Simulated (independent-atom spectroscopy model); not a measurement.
## X-ray reflectivity of TiN / InSb / Si

Simulated: specular X-ray reflectivity by Parratt recursion with Névot-Croce roughness and Henke factors; no beam divergence or background; θ is the grazing angle of incidence, not 2θ. Photon energy 17479.3 eV; layers from the top.

```csv
layer,density (g/cm³),thickness (nm),roughness of its top (nm)
TiN,4.87,1.68,0.56
InSb,5.42,35.7,0.29
Si,2.33,substrate,0.86
```

(θ (°), log₁₀ R): (0.060, -0.01), (0.070, -0.01), (0.080, -0.01), (0.090, -0.02), (0.100, -0.02), (0.110, -0.03), (0.120, -0.03), (0.130, -0.05), (0.140, -0.11), (0.150, -0.78), (0.160, -0.67), (0.170, -0.95), (0.180, -1.71), (0.190, -1.22), (0.200, -1.27), (0.210, -1.81), (0.220, -2.11), (0.230, -1.69), (0.240, -1.69), (0.250, -2.07), (0.260, -2.60), (0.270, -2.23), (0.280, -2.05), (0.290, -2.19), (0.300, -2.65), (0.310, -2.89), (0.320, -2.52), (0.330, -2.41), (0.340, -2.58), (0.350, -3.03), (0.360, -3.16), (0.370, -2.83), (0.380, -2.73), (0.390, -2.90), (0.400, -3.29), (0.410, -3.44), (0.420, -3.14), (0.430, -3.03), (0.440, -3.16), (0.450, -3.50), (0.460, -3.71), (0.470, -3.46), (0.480, -3.32), (0.490, -3.40), (0.500, -3.69), (0.510, -3.94), (0.520, -3.77), (0.530, -3.60), (0.540, -3.64), (0.550, -3.86), (0.560, -4.14), (0.570, -4.07), (0.580, -3.89), (0.590, -3.87), (0.600, -4.03), (0.610, -4.30), (0.620, -4.35), (0.630, -4.18), (0.640, -4.12), (0.650, -4.22)

The reflectivity stays below one half from 0.15° on. Away from its ends the grid shows 11 minima deeper than 0.02 in log₁₀ R, and log₁₀ R is -4.2 at 0.65°.
